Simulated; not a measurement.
**Is this CoRu5 stable against decomposition?**

Method: DFT PBE, scalar-relativistic, plane waves, PAW. All cells share a 420 eV cutoff and Γ-centred k meshes spaced at most about 0.3 Å⁻¹ (about 0.25 or finer for metals, 2π included). Spin is collinear.

The zero of energy is the elements' standard structures at the same level; no fitted shifts are applied.

All energies are static (0 K, no zero-point motion). The magnetic state reached may not be the lowest.

The competitors are the elements and 3 reference phases of this chemical system (from databases or known types: Co3Ru, Co4Ru, CoRu), relaxed at the same level; other known phases may be missing.

The candidate was reached from: Co and Ru ordered on hcp sites.

```
Co Ru
1.0
     2.70285    0.00000    0.00000
    -1.35142    2.34073    0.00000
     0.00000    0.00000   12.66076
Co Ru
1 5
Direct
  0.66667 0.33333 0.50000
  0.33333 0.66667 0.00000
  0.33333 0.66667 0.33885
  0.33333 0.66667 0.66116
  0.66667 0.33333 0.17094
  0.66667 0.33333 0.82906
```

**Question.** Into what would it decompose?

**Answer.** Its formation energy is 0.054 eV/atom. The lowest competing mixture at this composition is this:

| phase | space group | source | share of atoms | ΔE_f (eV/atom) |
| --- | --- | --- | --- | --- |
| Co | - | element | 0.1667 | -0.0005 |
| Ru | - | element | 0.8333 | 0.000 |

The lowest database cell of Co (-0.0005) lies slightly below the reference, hence the non-zero entry.

The mixture lies at 0.000 eV/atom, and the candidate lies 54 meV/atom above it. The candidate matches no cell in the subsets of the Crystallography Open Database and the Materials Project at hand. It is metastable at best. Whether it is a true minimum wasn't tested by phonons. It carries parallel moments up to 1.3 μB.
